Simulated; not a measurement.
The calculation used an electronic-structure code, DFT PBE, scalar-relativistic, plane waves, PAW. Settings: cutoff 420 eV, Γ-centred meshes spaced at most about 0.3 Å⁻¹, and about 0.25 Å⁻¹ or finer for metals (2π included), Gaussian smearing. No spin polarisation in the final relaxations.

Each of these unrelaxed guesses is relaxed in cell and atoms within its symmetry. A guess keeps its type if space group and coordination stay and the shape of the cell changes little (axis ratios within about 15 %, angles within 6°); the volume may change.

1. BaB6

```
Ba B
1.0
     4.25752    0.00000    0.00000
     0.00000    4.25752    0.00000
     0.00000    0.00000    4.12139
Ba B
1 6
Direct
  0.50000 0.50000 0.42756
  0.15484 0.15484 0.62605
  0.84516 0.84516 0.62605
  0.84516 0.15484 0.62605
  0.15484 0.84516 0.62605
  0.00000 0.00000 0.98291
  0.00000 0.00000 0.35892
```

2. AgSb2

```
Ag Sb
1.0
     4.48684    0.00000    0.00000
     0.00000    4.48684    0.00000
     0.00000    0.00000    3.80036
Ag Sb
1 2
Direct
  0.00000 0.00000 0.50000
  0.00000 0.50000 0.00000
  0.50000 0.00000 0.00000
```

3. NaH2

```
Na H
1.0
     2.70413    0.00000    0.00000
    -1.35206    2.34184    0.00000
     0.00000    0.00000    5.42349
Na H
1 2
Direct
  0.00000 0.00000 0.53604
  0.33333 0.66667 0.89400
  0.00000 0.00000 0.83675
```

4. YPt

```
Y Pt
1.0
     0.00000    2.89874    2.89874
     2.89874    0.00000    2.89874
     2.89874    2.89874    0.00000
Y Pt
1 1
Direct
  0.75000 0.75000 0.75000
  0.00000 0.00000 0.00000
```

Task: Which keep their type?

Result: Guesses 2 and 4 keep their type.

| guess | kept | start group | end group | V start (Å³/atom) | V end | b/a and c/a, end over start | nearest neighbours start | nearest neighbours end |
| --- | --- | --- | --- | --- | --- | --- | --- | --- |
| 1 | no | P4mm | P4/mmm | 10.7 | 10.8 | - | B 3/5, Ba 4 | B 4/5, Ba 16 |
| 2 | yes | P4/mmm | P4/mmm | 25.5 | 27.4 | 1.00, 1.11 | Ag 8, Sb 8 | Ag 8, Sb 8 |
| 3 | no | P3m1 | P-6m2 | 11.4 | 13.1 | - | H 3/4, Na 1 | H 3/5, Na 2 |
| 4 | yes | F-43m | F-43m | 24.4 | 32.0 | 1.00, 1.00 | Pt 4, Y 4 | Pt 4, Y 4 |

Neighbours count within 15 % of an atom's shortest distance; end groups are read at 0.02 Å (0.05 Å in metals).

Spin–orbit coupling, which can matter for Pt and Sb, is left out. A magnetic state wasn't ruled out in cells without spin, among them NaH2 P-6m2, YPt F-43m. Cells relaxed within their symmetry can be saddle points.

In counts of neighbours, a slash parts the counts of unlike sites.

Time and hardware: 4 of the runs behind this (PBE cell relaxation; inputs of 2 to 7 atoms) needed 19 to 65 s of wall time each, on one thread of various AMD EPYC and Arm Neoverse processors. Launch command: `dft run input.yaml --threads 1 --pin off --max-ram 2048MiB --backend cpu --events-out ev --progress --plain --runs-dir out`. The hosts were shared, so the times are rough. The program was a development build.
